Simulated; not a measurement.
Computed with an electronic-structure code (plane waves, PAW, 420 eV cutoff): PBE+U (U_eff = 3 eV on X's open shell), scalar-relativistic, collinear spin, Γ-centred 6×6×4 mesh, 0.05 eV Gaussian smearing. The datasets are the program's generated set soft_2.

A compound X2Te3 has these computed properties.

| Property | Result |
| --- | --- |
| Space group | C2/m (No. 12) |
| Conventional cell | a = 9.401 Å, b = 5.521 Å, c = 6.566 Å, α = 90.00°, β = 91.12°, γ = 90.00° |
| Volume | 34.07 Å³/atom |
| Band gap | zero (metallic) |
| Density of states at the Fermi level | 0.52 states/(eV·atom) |
| Magnetic state | ferromagnetic (the only order tried) |
| Site spin moments | X 1.68; Te -0.06, -0.05 μB |
| Spin moment of the cell | 4.00 μB |
| Bader charges | X 1.61; Te -1.05, -1.08 e |
| f electrons (orthogonalised atomic orbitals) | X 1.96 |

Sites: X on 4i, Te on 2a, Te on 4i.

Q: Which element is X?
A. Ra
B. Th
C. Pa
D. Ac

A: C. X is Pa, so the compound is Pa2Te3.

The structure was built from a prototype; whether the compound forms in it isn't claimed.

Open d and f shells can converge to several self-consistent states; this is the one that the run reached. Spin–orbit coupling, which matters for such heavy elements, is left out. Site moments are of spin, integrated over atomic spheres. A U this large suits insulating oxides and halides; in metallic or weakly ionic compounds it tends to overlocalise the f shell and to swell the cell, often by several per cent. Moments, order and f weight that it makes in a metal aren't predictions. Only parallel moments were tried, so the real magnetic order may be another.

The run behind this (5 atoms in its input, 3 SCF iterations) needed 2.4 min of wall time on 4 threads (processor not recorded). The program was a development build.
